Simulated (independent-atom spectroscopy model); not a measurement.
**X-ray reflectivity of La / SiC**

Model calculation of the specular X-ray reflectivity by Parratt recursion with Névot-Croce roughness and Henke factors; no beam divergence or background; θ is the grazing angle of incidence, not 2θ. Photon energy 8047.8 eV; layers from the top.

```
layer  density (g/cm³)  thickness (nm)  roughness of its top (nm)
   La             5.52            2.46                       0.82
  SiC             3.21       substrate                       0.64
```

```
θ (°)  log₁₀ R
  0.1    -0.04
 0.15    -0.07
  0.2    -0.10
 0.25    -0.17
  0.3    -1.03
 0.35    -1.43
  0.4    -1.70
 0.45    -1.92
  0.5    -2.10
 0.55    -2.26
  0.6    -2.41
 0.65    -2.55
  0.7    -2.69
 0.75    -2.82
  0.8    -2.95
 0.85    -3.08
  0.9    -3.21
 0.95    -3.35
    1    -3.48
 1.05    -3.62
  1.1    -3.77
 1.15    -3.92
  1.2    -4.07
 1.25    -4.23
  1.3    -4.39
 1.35    -4.57
  1.4    -4.75
 1.45    -4.94
  1.5    -5.15
 1.55    -5.36
  1.6    -5.60
 1.65    -5.85
  1.7    -6.13
 1.75    -6.45
  1.8    -6.81
 1.85    -7.26
  1.9    -7.80
 1.95    -8.14
    2    -7.92
 2.05    -7.69
  2.1    -7.55
 2.15    -7.48
  2.2    -7.46
 2.25    -7.47
  2.3    -7.50
 2.35    -7.56
  2.4    -7.62
 2.45    -7.71
  2.5    -7.80
 2.55    -7.91
  2.6    -8.02
 2.65    -8.15
  2.7    -8.28
 2.75    -8.42
  2.8    -8.56
 2.85    -8.72
  2.9    -8.87
```

The reflectivity stays below one half from 0.3° on. Away from its ends the grid shows 1 minimum deeper than 0.02 in log₁₀ R, and log₁₀ R is -8.9 at 2.9°.
